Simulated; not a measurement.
Method: r2SCAN, no spin polarisation; PAW, plane waves to 500 eV, 5×5×5 Γ-centred mesh, fermi-dirac occupations (width 0.1 eV), atoms fixed.

Computed maps in the lattice plane spanned by a (left to right, 5.98 Å, 18 points from zero) and b (bottom to top, 5.98 Å, 18 points from zero), 120° apart, at height 0.250 along c. The fields are smooth PAW ones with compensation charges, not the true ones near nuclei.

Valence density. Digits on a logarithmic scale: 0 up to 0.03 e/Å³, each further digit a factor of 1.6, 9 from 1.3 e/Å³ up:
```
568998520025899865
589998510158999855
799997300379999744
799984101489997434
788741001478874224
555310001355532123
321000000123223322
100011100012455542
001344310035788753
125787521358999853
358998532589999852
589998524799899742
799997325899998523
799974235899985324
788742135788753124
565432224555422234
555444322332234445
555777531013577755
```

ELF. Ten even steps from '0' (0.00) to '9' (0.88):
```
127899710017998721
178689610169868710
586698300389668500
898985000589898202
899851001589983003
576300000367510001
011000000110000000
000001000000268620
001355310017999971
016888610189999981
079999700799449970
598689502994049920
896698106994499601
888883008999998003
577520006999960002
121000002787200000
110023100110013200
211588500000588511
```

Problem. The cell is Rb₂PtF₆. Which atoms lie within 0.2 Å of this plane, and where (fractions of a and b)?

Solution. F at (0.15, 0.85), F at (0.15, 0.30), F at (0.70, 0.85), Rb at (0.67, 0.33). The whole cell:
```yaml
crystal:
  lattice:
    - [5.98182, 0.00000, 0.00000]
    - [-2.99091, 5.18041, 0.00000]
    - [0.00000, 0.00000, 4.81869]
  atoms:
    - { symbol: F, position: [0.15000, 0.85000, 0.25000] }
    - { symbol: F, position: [0.15000, 0.30000, 0.25000] }
    - { symbol: F, position: [0.70000, 0.85000, 0.25000] }
    - { symbol: F, position: [0.85000, 0.15000, 0.75000] }
    - { symbol: F, position: [0.30000, 0.15000, 0.75000] }
    - { symbol: F, position: [0.85000, 0.70000, 0.75000] }
    - { symbol: Pt, position: [0.00000, 0.00000, 0.00000] }
    - { symbol: Rb, position: [0.33330, 0.66670, 0.74000] }
    - { symbol: Rb, position: [0.66670, 0.33330, 0.26000] }
```

Origin: a known structure type with other elements, at an estimated volume, so it need not be a known compound.

Cost: the run behind this (9 atoms in its input) took 3.3 min on one thread (processor not recorded). The program was a development build.
